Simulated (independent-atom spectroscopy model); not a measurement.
# CaH₃Pd: microprobe k-ratios

Material: CaH₃Pd, density 4.875 g/cm³ (from a DFT-relaxed cell). Simulated microprobe data: single-scattering Monte Carlo (8000 tracks, Dirac elastic cross sections, Joy-Luo stopping), k-ratios against notional pure-element standards, absorption on the way out, no fluorescence or Coster-Kronig feeding. H to Be give no line.

Beam 15 keV at normal incidence, take-off angle 40°.

```
 line  mass share (%)  k-ratio  k / mass fraction  escaping fraction  mean depth (nm)
Ca Kα            26.8    0.242               0.90               0.79              310
Pd Lα            71.2    0.658               0.92               0.90              320
```

Run: 0.41 s of CPU time on 1 thread of Intel(R) Xeon(R) Processor @ 2.60GHz (shared host), peak memory 0.87 GiB. The time includes the standards where they had not yet been cached.
